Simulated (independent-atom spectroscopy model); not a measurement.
Ion backscattering of Hg₂TeBr₃

Material: Hg₂TeBr₃, density 6.534 g/cm³ (from a DFT-relaxed cell). Simulated ion backscattering from a thin film (Rutherford cross sections with L'Ecuyer screening, mean atomic weights, no energy loss or resonances); ideal resolution, and atoms about as light as the ion give no peak.

Conditions: 0.2 MeV ¹H ions, scattering angle 170°.

```
energy (keV)  assignment  relative intensity  kinematic factor  cross section (b/sr)
       190.2          Br                30.5            0.9512                  39.1
       193.8          Te                22.0            0.9691                  84.7
       196.1          Hg               100.0            0.9803                   193
```

Question: How do the shares of the listed intensity compare with the atomic fractions?

Answer: Hg: 65.6 % of the intensity, 33.3 % of the atoms; Br: 20.0 % of the intensity, 50.0 % of the atoms; Te: 14.4 % of the intensity, 16.7 % of the atoms. The Rutherford cross section grows roughly as Z².
